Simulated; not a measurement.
**Fitting the BLYP+D4 energy curve of YbNi2**

```
Yb Ni
1.0
     0.00000    3.54950    3.54950
     3.54950    0.00000    3.54950
     3.54950    3.54950    0.00000
Yb Ni
2 4
Direct
  0.75000 0.75000 0.75000
  0.50000 0.50000 0.50000
  0.12500 0.62500 0.12500
  0.12500 0.12500 0.62500
  0.62500 0.12500 0.12500
  0.12500 0.12500 0.12500
```

The cell was scaled at fixed shape and fractions and run with an electronic-structure code, built-in PAW, cutoff 420 eV; BLYP+D4, k mesh 7 × 7 × 7 on the cell of 6 atoms, fermi-dirac occupations of 0.05 eV, collinear spin, ferromagnetic start, no spin-orbit coupling. The potentials were made for PBE. Energies are those that the program minimises, any entropy of the smearing included. For a metal such a mesh isn't converged to the digits shown. The magnetic state is the one that the start led to, which needn't be the lowest. Plain semilocal runs treat an open f shell poorly.

```csv
V (Å³/atom),energy over the lowest row (meV/atom)
14.0123,21.622
14.3104,?
14.6085,2.275
14.9067,0.000
15.2048,1.946
15.5029,7.649
15.8011,16.708
```

Fit the third-order Birch-Murnaghan form, give V0, B0 and B′, and predict the energy left open.

With y = (V0/V)^(2/3), E = E0 + (9 V0 B0/16) [(y - 1)³ B′ + (y - 1)² (6 - 4y)]. Least squares through the rows shown give V0 = 14.9126 Å³/atom, E0 = -0.001 meV, B0 = 113.1 GPa (1 eV/Å³ = 160.218 GPa) and B′ = 4.78, with a largest miss of 0.007 meV. At V = 14.3104 the form with these constants gives 9.292 meV; the run gave 9.295 meV an atom.

Time and hardware: the BLYP+D4 equation of state behind this (6 atoms in its input) needed 2.7 min of wall time on 2 threads of Arm Neoverse V2. The host was shared, and the program was a development build.
